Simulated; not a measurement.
Gaps and volumes of ordered (Ge,Pb)Te (rhombohedral GeTe)

Small ordered supercells, each relaxed with r2SCAN in a PAW code; x is the share of Pb. They stand for particular orderings, not for the random alloy. Simulated, non-magnetic, generated structures, which need not be known phases.

- PbGe3Te4 (Cm, 8 atoms): the symmetry is Cm (No. 8, monoclinic); a = 12.489 Å, b = 8.608 Å, c = 4.504 Å, β = 94.0° in the conventional setting, 30.19 Å³ an atom. Ge is surrounded by 3 Te at 2.83–2.88 Å; Te is surrounded by 3 Ge at 2.86–2.88 Å and 1 Pb at 3.36 Å; Ge is surrounded by 3 Te at 2.80–2.86 Å; Te is surrounded by 2 Ge at 2.80–2.83 Å and 2 Pb at 3.08–3.35 Å; Pb is surrounded by 6 Te at 3.08–3.36 Å; Te is surrounded by 2 Ge at 2.82 Å and 1 Pb at 3.09 Å.
- PbGeTe2 (Cm, 4 atoms): the symmetry is Cm (No. 8, monoclinic); conventional cell a = 7.999 Å, b = 4.383 Å, c = 7.658 Å, β = 108.6°, 31.82 Å³ an atom. Around Ge lie 3 Te at 2.81–2.86 Å; around Te lie 2 Ge at 2.86 Å and 3 Pb at 3.12–3.44 Å; around Pb lie 6 Te at 3.11–3.44 Å; around Te lie 1 Ge at 2.81 Å and 3 Pb at 3.11–3.42 Å.
- PbGeTe2 (Pm, 4 atoms): space group Pm (No. 6), monoclinic; conventional cell a = 4.657 Å, b = 4.381 Å, c = 6.462 Å, β = 92.9°, 32.92 Å³ an atom. Around Ge lie 3 Te at 2.79–2.85 Å; around Te lie 1 Ge at 2.79 Å and 4 Pb at 3.14–3.29 Å; around Pb lie 6 Te at 3.14–3.35 Å; around Te lie 2 Ge at 2.85 Å and 2 Pb at 3.14–3.35 Å.
- Pb3GeTe4 (Cm, 8 atoms): the symmetry is Cm (No. 8, monoclinic); a = 12.971 Å, b = 9.023 Å, c = 4.632 Å, β = 91.7° in the conventional setting, 33.86 Å³ an atom. Ge is surrounded by 3 Te at 2.83–2.84 Å; Te is surrounded by 1 Ge at 2.83 Å and 5 Pb at 3.20–3.59 Å; Pb is surrounded by 6 Te at 3.15–3.33 Å; Te is surrounded by 1 Ge at 2.84 Å and 4 Pb at 3.15–3.51 Å; Pb is surrounded by 6 Te at 3.09–3.59 Å; Te is surrounded by 5 Pb at 3.09–3.29 Å.

d is direct, i indirect.
```
                  cell      x  volume (Å³/atom)                     gap, r2SCAN (eV)                      gap, HSE06 (eV)                       gap, PBE0 (eV)
PbGe3Te4 (Cm, 8 atoms)  0.250             30.19              0.76 i (A–Γ (0.20) → Γ)              0.92 i (A–Γ (0.20) → Γ)              1.44 i (A–Γ (0.20) → Γ)
 PbGeTe2 (Cm, 4 atoms)  0.500             31.82  0.91 i ((0.206, 0.380, -0.169) → Γ)  1.07 i ((0.206, 0.380, -0.169) → Γ)  1.58 i ((0.206, 0.380, -0.169) → Γ)
 PbGeTe2 (Pm, 4 atoms)  0.500             32.92      0.76 i ((0.388, 0, -0.008) → D)      0.89 i ((0.388, 0, -0.008) → D)      1.42 i ((0.388, 0, -0.008) → D)
Pb3GeTe4 (Cm, 8 atoms)  0.750             33.86  0.98 i ((0.021, 0.021, -0.383) → Γ)  1.11 i ((0.021, 0.021, -0.383) → Γ)  1.64 i ((0.021, 0.021, -0.383) → Γ)
```

Question: Which of the orderings at x = 0.500 has the lowest r2SCAN energy?

Answer: PbGeTe2 (Cm, 4 atoms); above it PbGeTe2 (Pm, 4 atoms) by 4 meV an atom.

Spin-orbit coupling is left out; in compounds of Pb, Bi, Tl or Hg it can lower a gap by up to about 1 eV, split its edges or invert the bands.

Where an edge lies off the special points, it is a point of the mesh or the k point where a search put PBE's edge or least direct gap, reused for the other functionals, whose own edges may lie a little apart.

Coordinates of k points refer to the reciprocal vectors of the primitive cell of the runs.

The meshes of the hybrids are coarse, so their gaps aren't converged to the digits shown.

Wall-clock times with 4 to 8 atoms in the input: PBE band structure (4 runs), 11 to 38 s each on 2 to 4 threads; r2SCAN single point (4 runs), 13 to 44 s each on 2 to 4 threads; PBE relaxation (4 runs), 45 s to 2.2 min each on 2 to 4 threads; r2SCAN relaxation (4 runs), 76 s to 5.6 min each on 2 to 4 threads; HSE06 single point (4 runs), 84 s to 7.8 min each on 2 to 4 threads, plus one NVIDIA H100 GPU for one of the runs; PBE0 single point (4 runs), 1.9 to 6.2 min each on 2 to 4 threads, plus one NVIDIA H100 GPU for one of the runs. They ran on 2 to 4 threads of various AMD EPYC, Arm Neoverse and Intel Xeon processors, plus one NVIDIA H100 GPU for 2 of the runs. Launch command of the longest: `dft run input.yaml --threads 4 --pin off --max-ram 6451MiB --backend cpu --events-out ev --progress --plain --runs-dir out`. Each time covers all that its run computed. The hosts were shared, and the program was a development build.
